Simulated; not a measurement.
Co$_{2}$Si (Pnma), relaxed with PBE (plane waves, PAW): a = 4.881 Å, b = 3.712 Å, c = 7.040 Å, α = 90.00°, β = 90.00°, γ = 90.00°.

- ΔH_f (eV/atom): -0.44
- spin order, net moment (μB/atom): ferromagnetic; net 0.19

Problem. The same phase is relaxed and computed with PBEsol in the same code. What are the cell and these values now?

Solution. a = 4.807 Å, b = 3.672 Å, c = 6.970 Å, α = 90.00°, β = 90.00°, γ = 90.00°.

- ΔH_f (eV/atom) = -0.54
- spin order, net moment (μB/atom) = ferromagnetic; net 0.14

Spin orders computed, not proven ground states: Co2Si, Pnma (Co on 4c, Co on 4c, Si on 4c) with PBE ferromagnetic; Co2Si, Pnma (Co on 4c, Co on 4c, Si on 4c) with PBEsol ferromagnetic. All cells were relaxed under the symmetry of their starts (and spin orders); stability against distortions was not tested throughout.

Potentials: the earlier of the program's two PAW sets. The files were generated under PBE; for other functionals the program regenerates the frozen cores, and for LDA and PBEsol the local potential too.

The program is a plane-wave DFT code.

Formation energies count from the lowest solids of the elements computed at the same level, not from gases.
